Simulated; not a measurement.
Polymorphs of Ir₄W

All numbers below come from DFT PBE, scalar-relativistic, plane waves, PAW. Settings: cutoff 420 eV, Γ-centred meshes spaced at most about 0.3 Å⁻¹, and about 0.25 Å⁻¹ or finer for metals (2π included), Gaussian smearing. No spin polarisation.

Formation energies are uncorrected and refer to the elements' standard structures at the same level.

All energies are static (0 K, no zero-point motion). Only the structures computed here compete, so a lower one can exist. These runs have no spin–orbit coupling, which can matter for Ir and W.

Invented guesses and database cells were relaxed alike, and ends that match in structure were merged. ΔE counts from the first row. Coordination counts all near atoms (those within 1.25 times the shortest distance at each site; a plus sign parts nearer from farther groups; a slash parts the counts of unlike sites). The ends were matched against large subsets of the Crystallography Open Database and the Materials Project, so a missing match doesn't prove that a structure is unreported.

| # | reached from | type and space group | atoms | Å³/atom | coordination | ΔE (meV/atom) | gap on mesh (eV) | in databases |
| --- | --- | --- | --- | --- | --- | --- | --- | --- |
| 1 | a Materials Project cell | R-3m (No. 166) | 5 | 14.8 | Ir 12, W 12 | 0 | 0.00 | Materials Project |
| 2 | random cell | Fmm2 (No. 42) | 5 | 18.4 | Ir 7/12, W 7 | 553 | 0.00 | no match |
| 3 | random cell | P6/mmm (No. 191) | 5 | 22.4 | Ir 2/6, W 8 | 1570 | 0.00 | no match |
| 4 | random cell | Pm-3m (No. 221) | 5 | 20.2 | Ir 2/6, W 12+8 | 2437 | 0.00 | no match |

The lowest: Space group R-3m (No. 166), trigonal, a = 2.751 Å, c = 33.878 Å. Ir on its first site is surrounded by 3 W at 2.75 Å and 9 Ir at 2.75–2.79 Å; Ir on its second site is surrounded by 12 Ir at 2.72–2.79 Å; around W lie 6 Ir at 2.75 Å and 6 W at 2.75 Å. Its energy over the elements is −0.05 eV/atom. It lies below the elements, which doesn't yet make it stable against other compounds or structures. Materials Project cells can be hypothetical, and an observed structure of this formula, if there is one, may be missing.

```cif
data_structure
_symmetry_space_group_name_H-M 'P 1'
_symmetry_Int_Tables_number 1
_cell_length_a 11.4038
_cell_length_b 11.4038
_cell_length_c 11.4038
_cell_angle_alpha 13.857
_cell_angle_beta 13.857
_cell_angle_gamma 13.857
_cell_volume 74.03
loop_
_atom_site_label
_atom_site_type_symbol
_atom_site_fract_x
_atom_site_fract_y
_atom_site_fract_z
_atom_site_occupancy
Ir1 Ir 0.60045 0.60045 0.60045 1
Ir2 Ir 0.19923 0.19923 0.19923 1
Ir3 Ir 0.80077 0.80077 0.80077 1
Ir4 Ir 0.39955 0.39955 0.39955 1
W1 W 0.00000 0.00000 0.00000 1
```

The second: Space group Fmm2 (No. 42), orthorhombic, a = 4.647 Å, b = 8.867 Å, c = 8.947 Å. Around Ir on a site of symmetry mm2 lie 2 Ir at 2.48 Å, 2 W at 2.53 Å, 1 Ir at 2.73 Å and 2 Ir at 2.91 Å; Ir on a site of symmetry m has 1 W at 2.42 Å, 3 Ir at 2.48–2.52 Å, 1 Ir at 2.71 Å and 2 Ir at 2.89 Å; Ir on a second site of symmetry mm2 is surrounded by 3 Ir at 2.71–2.73 Å, 3 W at 2.75–2.89 Å and 6 Ir at 2.89–2.91 Å; W has 4 Ir at 2.42–2.53 Å and 3 Ir at 2.75–2.89 Å. Counting all near atoms, the first has Ir 12, W 12 and the second has Ir 7/12, W 7. Cells relaxed within their symmetry can be saddle points.

```yaml
crystal:
  lattice:
    - [0.00000, 4.43345, 4.47341]
    - [2.32350, 0.00000, 4.47341]
    - [2.32350, 4.43345, 0.00000]
  atoms:
    - { symbol: Ir, position: [0.74200, 0.74200, 0.25800] }
    - { symbol: Ir, position: [0.34907, 0.73803, 0.26197] }
    - { symbol: Ir, position: [0.73803, 0.34907, 0.65093] }
    - { symbol: Ir, position: [0.04663, 0.04663, 0.95337] }
    - { symbol: W, position: [0.35445, 0.35445, 0.64555] }
```

Some candidate types were left out of the draw beforehand, so a known form may be missing.
